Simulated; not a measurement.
## Migration of Li in RbBr

These are results of DFT PBE, scalar-relativistic, plane waves, PAW, not measurements. Settings: 420 eV cutoff, 2×2×2 k-mesh, Gaussian smearing of 0.02 eV, no spin polarisation.

Host crystal, relaxed:

```yaml
crystal:
  lattice:
    - [0.00000, 3.50643, 3.50643]
    - [3.50643, 0.00000, 3.50643]
    - [3.50643, 3.50643, 0.00000]
  atoms:
    - { symbol: Rb, position: [0.00000, 0.00000, 0.00000] }
    - { symbol: Br, position: [0.50000, 0.50000, 0.50000] }
```

In a supercell of 16 host sites with charge +1, interstitial Li hops to an equivalent place, moving 3.41 Å between the relaxed ends. Climbing-image nudged elastic band at fixed cell with images 0 (start) to 6 (end), the path measured over all atoms, converged to 0.05 eV/Å; the order of the saddle wasn't checked, and the small cell leaves errors of about a tenth of an eV. 

Supercell rows in host cell vectors: 0 -2 2; 0 0 2; -2 0 2. Li was set at (0.250, 0.250, 0.250) of the host cell.

At the relaxed start Li has 3 Br at 2.63 Å, 1 Br at 2.64 Å.

(1) How high is the barrier, and where does the atom pass?

Answers

(1) 0.63 eV at image 3, where Li has 2 Br at 2.31 Å, 2 Rb at 3.02 Å.

Cost: 1 run of about 9 core-minutes, on Arm Neoverse V1 (shared hosts).